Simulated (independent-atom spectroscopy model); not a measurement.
## Angle-resolved photoemission from 0.96 nm InSb on GaN

Calculated: angle-resolved photoelectron peak ratio of a uniform film on a substrate, with effective attenuation lengths from TPP-2M inelastic mean free paths (nominal band gaps) corrected for elastic scattering by the single-scattering albedo, Dirac-Hartree-Slater cross sections, magic-angle geometry in the dipole approximation. Angles are from the surface normal. Film InSb (5.38 g/cm³) on GaN (6.15 g/cm³), photon energy 1486.7 eV, peaks Sb 3d5/2 (film) and Ga 2p3/2 (substrate).

Attenuation lengths: 1.97 nm for the film peak in the film, 0.960 nm for the substrate peak in the film and 0.707 nm in the substrate.

The ratio is R = R∞·[1 − exp(−d/(L_f cos θ))]/exp(−d/(L_s cos θ)), with L_f and L_s the first two lengths and R∞ = 0.6527 the ratio of the bulk signals, which holds the third.

```tsv
emission angle (°)	film/substrate ratio
0	0.683
10	0.702
20	0.764
30	0.890
40	1.13
45	1.34
50	1.64
55	2.13
```
